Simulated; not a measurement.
WC-type ThAs

Computed with an electronic-structure code (plane waves, PAW, 420 eV cutoff): LDA, scalar-relativistic, no spin polarisation, Γ-centred 10×10×8 mesh, 0.05 eV Gaussian smearing; PAW files: the program's generated set soft_2.

```cif
data_structure
_symmetry_space_group_name_H-M 'P 1'
_symmetry_Int_Tables_number 1
_cell_length_a 3.9588
_cell_length_b 3.9588
_cell_length_c 3.8316
_cell_angle_alpha 90.000
_cell_angle_beta 90.000
_cell_angle_gamma 120.000
_cell_volume 52.00
loop_
_atom_site_label
_atom_site_type_symbol
_atom_site_fract_x
_atom_site_fract_y
_atom_site_fract_z
_atom_site_occupancy
Th1 Th 0.00000 0.00000 0.00000 1
As1 As 0.66667 0.33333 0.50000 1
```

The start was a prototype's sites filled with these elements. The Crystallography Open Database lists the compound in space group Fm-3m (rock salt), so this is a trial structure.

Question: Which orbitals carry the states at the Fermi level, and how many states are there?

Answer: Within 0.1 eV of it: Th 6d 70 %, Th 5f 15 % (shares among the projected shells). The density of states at the Fermi level is about 2 states/eV per cell, averaged over 0.3 eV.

Density of states (tetrahedra, averaged over 0.3 eV; states/eV per cell of 2 atoms; energy in eV from the Fermi level):

```csv
E (eV),DOS
-5.20,0.0
-4.90,0.1
-4.60,0.1
-4.30,0.6
-4.00,2.2
-3.70,2.4
-3.40,0.8
-3.10,1.2
-2.80,1.4
-2.50,1.6
-2.20,2.6
-1.90,2.6
-1.60,3.0
-1.30,1.1
-1.00,0.3
-0.70,0.8
-0.40,0.9
-0.10,1.9
0.20,1.4
0.50,1.0
0.80,1.4
1.10,2.8
1.40,4.1
1.70,7.9
```

With 27 valence electrons in the calculation's cell and no magnetic order, the bands, two electrons each, can't all be full or empty: band theory demands a metal. (Only strong correlation, outside this picture, could make a Mott insulator of it.) A formal count (Th⁴⁺, As³⁻) leaves 1 electron a formula unit beyond the anions' closed shells. It goes into the bands above the anion p states, which fits the metal found.

No spin–orbit coupling, a notable omission for heavy elements. Spin polarisation wasn't tried.

Timing: the LDA single point behind this (2 atoms in its input) took 10 s (wall time) on 4 threads (processor not recorded). The program was a development build.
